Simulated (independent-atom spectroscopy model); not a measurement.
Calculated thin-foil intensities (RBEB ionisation, xraylib yields and rates) for an ideal detector. Only a fixed set of main lines is modelled (Kα, Kβ; from Sc Lℓ, Lη, Lα, Lβ1-4,6,15, Lγ1-3; from Gd Mα and Mβ, which are rough), and Siegbahn partners within 80 eV are merged at their weighted mean. Lines under 0.5 % are left out. Conditions: 200 keV beam, spectrum up to 20 keV.

Problem. Every element of the compound shows at least one peak. Which elements are present, and in what ratio?

| energy (keV) | relative intensity |
| --- | --- |
| 1.740 | 13.6 |
| 2.195 | 100.0 |
| 2.281 | 53.3 |
| 2.307 | 88.4 |
| 2.464 | 5.5 |
| 8.722 | 3.3 |
| 9.899 | 6.6 |
| 9.989 | 57.9 |
| 10.647 | 0.62 |
| 11.481 | 0.81 |
| 11.561 | 2.9 |
| 11.824 | 22.7 |
| 11.923 | 12.1 |
| 11.992 | 3.3 |
| 13.830 | 4.5 |
| 14.158 | 0.75 |
| 14.262 | 0.92 |

In this model the signal per atom, relative to the largest, is 0.544 for the peak at 1.740, 1.00 for the peak at 2.195, 0.589 for the peak at 2.307.

Solution. SiHg₄S₆. Assignments: 1.740 Si Kα1,2, 2.195 Hg Mα1,2, 2.281 Hg Mβ, 2.307 S Kα1,2, 2.464 S Kβ1,3, 8.722 Hg Lℓ, 9.899 Hg Lα2, 9.989 Hg Lα1, 10.647 Hg Lη, 11.481 Hg Lβ6, 11.561 Hg Lβ4, 11.824 Hg Lβ1, 11.923 Hg Lβ2,15, 11.992 Hg Lβ3, 13.830 Hg Lγ1, 14.158 Hg Lγ2, 14.262 Hg Lγ3. Intensity over signal per atom gives Si 13.6/0.544 ≈ 25, Hg 100.0/1.00 ≈ 100, S 88.4/0.589 ≈ 150, in the ratio 1 : 4 : 6.
